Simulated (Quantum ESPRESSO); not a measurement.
## LaOF (changed cell): field gradients at the nuclei

```xyz
6
Lattice="2.0211 1.1669 6.7259 -2.0211 1.1669 6.7259 0.0000 -2.3338 6.7259" Properties=species:S:1:pos:R:3 pbc="T T T"
La     0.0000     0.0000    14.9698
La     0.0000     0.0000     5.2079
O      0.0000     0.0000    12.5648
O      0.0000     0.0000     7.6129
F      0.0000     0.0000    17.5279
F      0.0000     0.0000     2.6498
```
The cell was made here from a computed Materials Project entry: F5 and its equivalents moved by 0.04 Å along (0.00, 0.00, -1.00), space group kept. The parent is LaOF in R-3m; whether this form has been observed was not checked. Stability against distortions was not tested. The run has no spin polarisation.

Convention: |Vzz| is the largest principal value, η_Q = (Vxx − Vyy)/Vzz, |C_Q| = |eQVzz/h|. Cores are frozen. Against all-electron runs on small test molecules, this scheme's |Vzz| missed by −2 to +6 % on O, −6 to +4 % (−29 % in KF) on F. La had no test against all-electron runs. Spin–orbit coupling is left out, a limit on La.

Quadrupole moments taken as inputs (sizes, barn, from the tables of PySCF and pymatgen): ¹³⁹La 0.2, ¹⁷O 0.0256.

**Question.** What do the calculations give at each independent site (field gradients by PBE PAW (JTH datasets; density from pw.x of a modified build of Quantum ESPRESSO, gradients reconstructed from it by a script), 30 Ha, k-mesh 7×7×7 through Γ)?

**Answer.** 
| site | site symmetry | Vzz (10²¹ V/m²) | η_Q | ∣C_Q∣ (MHz) |
|---|---|---|---|---|
| La (atoms 1, 2) | 3m | -1.03 | 0.00 | 4.99 (¹³⁹La) |
| O (atoms 3, 4) | 3m | -0.51 | 0.00 | 0.32 (¹⁷O) |
| F (atoms 5, 6) | 3m | 0.88 | 0.00 | – |
